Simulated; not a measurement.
ZnCl2 in space group I-42d (No. 122; Zn on 4a, Cl on 8d), plane-wave PAW PBEsol. The conduction-band minimum lies at Γ, with 1 equivalent valley. Second derivatives d²E/dk² of the lowest band at one valley (eV·Å²), along Cartesian directions:

```json
[
 {"direction": "[100]", "d²E/dk²": "16.75"},
 {"direction": "[010]", "d²E/dk²": "16.75"},
 {"direction": "[001]", "d²E/dk²": "17.62"},
 {"direction": "[110]", "d²E/dk²": "16.75"},
 {"direction": "[101]", "d²E/dk²": "17.19"},
 {"direction": "[011]", "d²E/dk²": "17.19"}
]
```

Problem. Find the principal effective masses, the density-of-states mass and the conductivity mass.

Solution. Off-diagonal terms follow from H_xy = H[110] − (H_xx + H_yy)/2, and m*/mₑ = 7.620 eV·Å² over each eigenvalue: 0.43, 0.45, 0.45. One valley's DOS mass (m₁m₂m₃)^(1/3) = 0.45, conductivity mass 3/(Σ 1/mᵢ) = 0.45 mₑ.

Problem. What effective density of states Nc follows at 300 K for parabolic valleys?

Solution. Nc = 2.509e19 × 1 × (0.45)^(3/2) ≈ 7.6e18 cm⁻³.

Its axis ratio c/a = 1.78 departs by over 6 % from that of the usual cell of this phase: another minimum, or an error of the functional. The PBEsol relaxation kept the symmetry of its start; whether a distortion lowers the energy is not shown.

Potentials: the later of the program's two PAW sets.

Edges and masses are those of Kohn–Sham bands, whose gap is no quasiparticle gap.
